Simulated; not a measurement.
Relaxed TiO$_{2}$ (rutile):

```xyz
6
Lattice="4.6434 0.0000 0.0000 0.0000 4.6434 0.0000 0.0000 0.0000 2.9638" Properties=species:S:1:pos:R:3 pbc="T T T"
Ti     0.0000     0.0000     0.0000
Ti     2.3217     2.3217     1.4819
O      1.4168     1.4168     0.0000
O      3.7385     0.9049     1.4819
O      0.9049     3.7385     1.4819
O      3.2266     3.2266     0.0000
```

A phonon eigenvector at Γ is frozen into this cell: atom i moves by Q times the vector below, so Q is the largest atomic displacement, in Å. The cell is held.

| atom | x | y | z |
|---|---|---|---|
| Ti1 | 0.000 | 0.000 | -0.668 |
| Ti2 | 0.000 | 0.000 | -0.668 |
| O3 | 0.000 | 0.000 | 1.000 |
| O4 | 0.000 | 0.000 | 1.000 |
| O5 | 0.000 | 0.000 | 1.000 |
| O6 | 0.000 | 0.000 | 1.000 |

Level of theory: PBE (plane waves to 420 eV, PAW, scalar-relativistic). k mesh 7×7×11 (Γ-centred), fixed occupations. TiO2 is run without spin polarisation. TiO2 was relaxed with its symmetry unable to fall. ΔE is measured from the undisplaced structure.

```tsv
Q (Å)	ΔE (meV/cell)
-0.1100	31.7
-0.0917	10.0
-0.0733	-0.1
-0.0550	withheld
-0.0367	-2.3
-0.0183	-0.7
0.0000	0.0
0.0183	-0.7
0.0367	-2.3
0.0550	withheld
0.0733	-0.1
0.0917	10.0
0.1100	31.7
```

**Question.** Fit an even polynomial form (powers 2, 4) to the given rows and predict ΔE at Q = 0.0550.

**Answer.** Least squares on the 11 given rows: ΔE = (-2120)·Q² + (392000)·Q⁴, in meV/cell with Q in Å; root-mean-square residual 0.08 meV/cell. At 0.0550 the fit gives -2.8 meV/cell; the calculation gives -2.9 meV/cell, so the interpolation is off by 0.1 (+3.4 %). The quadratic term alone would give -6.4 meV/cell: it is negative, as the undisplaced cell is unstable along this move.

(For displaced atoms, the force is minus the slope of the energy, and its curvature is a force constant, which sets phonon frequencies.)
